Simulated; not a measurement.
Nd2HgS4 (spinel), relaxed with PBE (plane waves, PAW): a = 11.5898 Å, b = 11.5898 Å, c = 11.5898 Å, α = 90.00°, β = 90.00°, γ = 90.00°.

| Property | Result |
|---|---|
| gap (eV) | none |
| spin order and moments (μB) | ferromagnetic; net 0.86 per atom; largest site about 3.1 |

Task: The same phase is relaxed and computed with r²SCAN in the same code. What are the cell and these values now?

Result: a = b = c = 11.5421 Å, α = β = γ = 90.00°.

gap (eV): 0.83
spin order and moments (μB): ferromagnetic; net 0.86 per atom; largest site about 3.1

Caveat: open 4f shells can settle in a state that is not the lowest. Spin orders computed, not proven ground states: Nd2HgS4, spinel with PBE ferromagnetic; Nd2HgS4, spinel with r²SCAN ferromagnetic. Typed or built starts, not in the databases checked: Nd2HgS4, spinel. All cells were relaxed under the symmetry of their starts (and spin orders); stability against distortions was not tested throughout. No Hubbard U is applied. Scalar-relativistic: spin–orbit coupling is off unless named, which matters more the heavier the elements.

Potentials: the later of the program's two PAW sets.

The program is a plane-wave DFT code.
